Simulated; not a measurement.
Input:

Input:
```yaml
crystal:
  lattice:
    - [3.2899938965, 0.0, 0.0]
    - [-1.6449969482, 2.8492182927, 0.0]
    - [0.0, 0.0, 40.0]
  periodic: [true, true, false]
  atoms:
    - { symbol: H, position: [0.3333333333, 0.6666666667, 0.4116253682] }
    - { symbol: O, position: [0.3333333333, 0.6666666667, 0.4360012854] }
    - { symbol: Hf, position: [0.6666666667, 0.3333333333, 0.4697826487] }
    - { symbol: C, position: [0.0, 0.0, 0.5] }
    - { symbol: Hf, position: [0.3333333333, 0.6666666667, 0.5302173513] }
    - { symbol: O, position: [0.6666666667, 0.3333333333, 0.5639987146] }
    - { symbol: H, position: [0.6666666667, 0.3333333333, 0.5883746318] }
kpoints:
  mp_grid: { grid: [24, 24, 1] }
basis: { xc_grid: 2 }
hamiltonian:
  xc: pbe
  pseudopotentials: { kind: paw }
scf:
  occupations: { method: gaussian, width: 0.05 }
relax:
  f_tol: 0.002
  max_steps: 80
  cell: { stress_2d_tol: 0.01 }
output:
  eigenvalues: true
```

Output (shortened):

```
Pseudopotential: H, paw, valence charge 1
Pseudopotential: O, paw, valence charge 6
Pseudopotential: Hf, paw, valence charge 26
Pseudopotential: C, paw, valence charge 4
Functional definition: PBE
Crystal: 7 atoms, lattice volume = 374.956 Å³
Basis set: ecut = 420 eV, 7453 PW (Γ), exchange–correlation on 48×48×540 points (8 copies of the dense FFT grid, shifted against one another)
Bands: 42, of which v1, the nominal top of the filled ones, is band 35 counted from 1 (34 counted from 0)
Symmetry: 12 space group operations
Space group: P-3m1 (ITA 164), of the structure as read, at distance tolerance 7.2e-5 Å
k-points: 61 of 576
SCF 1 converged in 10 iterations: F = -32865.062232 eV  dr2 = 1.49e-8
relax step   1: F+E_penalty+E_count = -32865.06223158 eV  Δ(F+E_penalty+E_count) = +0.000e0 eV  max|allowed force component| = 5.087e-2 eV/Å  Δτ_max = 0.0000 Å  P = -0.083 N/m  Ω = 374.956 Å³  fix = [c, alpha, beta]  reactions: c  0.000 N/m  (10 SCF iters, …
Crystal: 7 atoms, lattice volume = 374.316 Å³
Basis set: ecut = 420 eV, 7429 PW (Γ), exchange–correlation on 48×48×540 points (8 copies of the dense FFT grid, shifted against one another)
SCF 2 converged in 7 iterations: F = -32865.062594 eV  dr2 = 3.83e-8
relax step   2: F+E_penalty+E_count = -32865.06259433 eV  Δ(F+E_penalty+E_count) = -3.628e-4 eV  max|allowed force component| = 5.802e-2 eV/Å  Δτ_max = 0.0055 Å  P = -0.056 N/m  Ω = 374.316 Å³  energy of the carried Pulay correction = +4.365e-4 eV  fix = [c, …
Crystal: 7 atoms, lattice volume = 374.645 Å³
SCF 3 converged in 12 iterations: F = -32865.062572 eV  dr2 = 4.97e-13
relax step   3: F+E_penalty+E_count = -32865.06257150 eV  Δ(F+E_penalty+E_count) = -3.399e-4 eV  max|allowed force component| = 6.158e-3 eV/Å  Δτ_max = 0.0022 Å  P = -0.020 N/m  Ω = 374.645 Å³  energy of the carried Pulay correction = +2.119e-4 eV  fix = [c, …
Crystal: 7 atoms, lattice volume = 374.570 Å³
SCF 4 converged in 6 iterations: F = -32865.062627 eV  dr2 = 2.26e-9
relax step   4: F+E_penalty+E_count = -32865.06262686 eV  Δ(F+E_penalty+E_count) = -5.536e-5 eV  max|allowed force component| = 2.743e-3 eV/Å  Δτ_max = 0.0009 Å  P = -0.008 N/m  Ω = 374.570 Å³  energy of the carried Pulay correction = +2.633e-4 eV  fix = [c, …
Crystal: 7 atoms, lattice volume = 374.570 Å³
SCF 5 converged in 6 iterations: F = -32865.062627 eV  dr2 = 3.19e-10
relax step   5: F+E_penalty+E_count = -32865.06262717 eV  Δ(F+E_penalty+E_count) = -3.075e-7 eV  max|allowed force component| = 6.913e-4 eV/Å  Δτ_max = 0.0002 Å  P = -0.002 N/m  Ω = 374.570 Å³  energy of the carried Pulay correction = +2.632e-4 eV  fix = [c, …
Crystal: 7 atoms, lattice volume = 374.570 Å³
SCF 6 converged in 7 iterations: F = -32865.062348 eV  dr2 = 7.09e-13
relax step   6: F+E_penalty+E_count = -32865.06234752 eV  Δ(F+E_penalty+E_count) = +2.796e-4 eV  max|allowed force component| = 7.401e-4 eV/Å  Δτ_max = 0.0000 Å  P = -0.008 N/m  Ω = 374.570 Å³  fix = [c, alpha, beta]  reactions: c  0.000 N/m  stress off …
SCF converged after 7 iterations
Free energy (F): -32865.062348 eV
Harris-Foulkes:  -32865.062348 eV  (|F-HF|=8.73e-11)
Internal energy: -32865.059479 eV  (E = F + TS)
E sigma→0 (E₀):  -32865.060913 eV
Entropy (-TS):   -0.002868 eV (-0.410 meV/atom)
Fermi energy:    -2.305448 eV
--- Per-component energies (eV) ---
  E_band       = -1365.105998
  E_kinetic    = 1315.512173
  E_local      = -394552.852685  (includes V_loc(G=0)·N_el)
  E_nonlocal   = -2361.554499
  E_hartree    = 196134.810426
  E_xc         = -813.842475
  E_vxc        = -803.929287  (∫ρ·V_xc dr)
  E_paw        = -14271.465031  (= ΣΔE_a)
  E_vpaw       = 2768.094687  (= ΣTr[D̂ρ^β])
  E_aug_tail   = 0.002473  (compensation charges beyond the density's cutoff)
  E_ewald      = 181684.330140
  E_smearing   = -0.002868  (= −TS)
  E_closure    = 0.000000  (closes the sum)
  Σ components = -32865.062348   (vs F -32865.062348, Δ=0.00e0)
--- Forces (eV/Å), atoms counted from 1 ---
  atom   1  H      0.00000000     0.00000000    -0.00052562
  atom   2  O      0.00000000     0.00000000     0.00074008
  atom   3  Hf     0.00000000     0.00000000     0.00011655
  atom   4  C      0.00000000     0.00000000     0.00000000
  atom   5  Hf     0.00000000     0.00000000    -0.00011655
  atom   6  O      0.00000000     0.00000000    -0.00074008
  atom   7  H      0.00000000     0.00000000     0.00052562
  max |Σ_I F_I| component: 1.88e-17 eV/Å
--- 2D stress c σ (N/m, compression-positive) ---
       -0.007584       0.000000       0.000000
        0.000000      -0.007584       0.000000
        0.000000       0.000000       0.000000
  P = ½ c Tr σ = -0.0076 N/m
--- Band table (eV; the first three rows and the last of 61) ---
  k-point 0: bands = ["-64.9185", "-64.8716", "-34.0409", "-33.5016", "-33.4380", "-33.4380", "-33.3591", "-33.3591", "-24.4659", "-24.4260", "-15.1030", "-14.8766", "-14.8598", "-14.8598", "-14.8347", "-14.8284", "-14.8284", "-14.8045", "-14.8038", …
  k-point 1: bands = ["-64.9179", "-64.8713", "-34.0376", "-33.5120", "-33.4413", "-33.4375", "-33.3681", "-33.3599", "-24.4611", "-24.4226", "-15.0948", "-14.8757", "-14.8597", "-14.8591", "-14.8341", "-14.8288", "-14.8282", "-14.8042", "-14.8039", …
  k-point 2: bands = ["-64.9160", "-64.8705", "-34.0279", "-33.5415", "-33.4507", "-33.4374", "-33.3935", "-33.3625", "-24.4474", "-24.4128", "-15.0733", "-14.8732", "-14.8593", "-14.8572", "-14.8324", "-14.8296", "-14.8275", "-14.8046", "-14.8039", …
  k-point 60: bands = ["-64.8644", "-64.8644", "-33.8968", "-33.8968", "-33.8804", "-33.6483", "-33.5197", "-33.5197", "-24.2129", "-24.2129", "-14.9193", "-14.8362", "-14.8318", "-14.8318", "-14.8191", "-14.8191", "-14.8143", "-14.8086", "-14.8086", …
  ° read free of the cell's end (the report's vacuum.weakly_bound_levels)
--- Relaxed structure (5 steps of the walk, 4 accepted, 1 SCFs on fresh bases) ---
  F+E_penalty+E_count = -32865.06234752 eV   max|allowed force component| = 7.401e-4 eV/Å   (the final SCF, on the basis selected at the relaxed cell)
  cell:  # Å, volume = 374.5699 Å³
    - [3.2882978107905076, -2.8852757558030124e-11, 9.059520531742582e-83]
    - [-1.644148905370267, 2.847749439367761, 4.686724334854211e-83]
    - [1.101463506229325e-81, 1.2938965925253652e-81, 40.0]
  atoms:
    - { symbol: H, position: [0.3333333333333333, 0.6666666666666667, 0.4116069580129861] }
    - { symbol: O, position: [0.3333333333333333, 0.6666666666666667, 0.435987827301498] }
    - { symbol: Hf, position: [0.6666666666666666, 0.33333333333333337, 0.4697255077121734] }
    - { symbol: C, position: [0.0, 0.0, 0.5000000000000001] }
    - { symbol: Hf, position: [0.3333333333333333, 0.6666666666666667, 0.5302744922878269] }
    - { symbol: O, position: [0.6666666666666666, 0.33333333333333337, 0.5640121726985021] }
    - { symbol: H, position: [0.6666666666666666, 0.33333333333333337, 0.5883930419870141] }
```

Cost: very roughly 6 core-minutes on shared cores.

The layer was typed in or built on a layer type; whether it exists free-standing was not checked. The cell was relaxed with PBE under the symmetry of its start; its stability against distortions is not shown here. The run is not spin-polarised. Scalar-relativistic: spin–orbit coupling is off unless named, which matters more the heavier the elements.

Potentials: the later of the program's two PAW sets.

The program is a plane-wave DFT code.
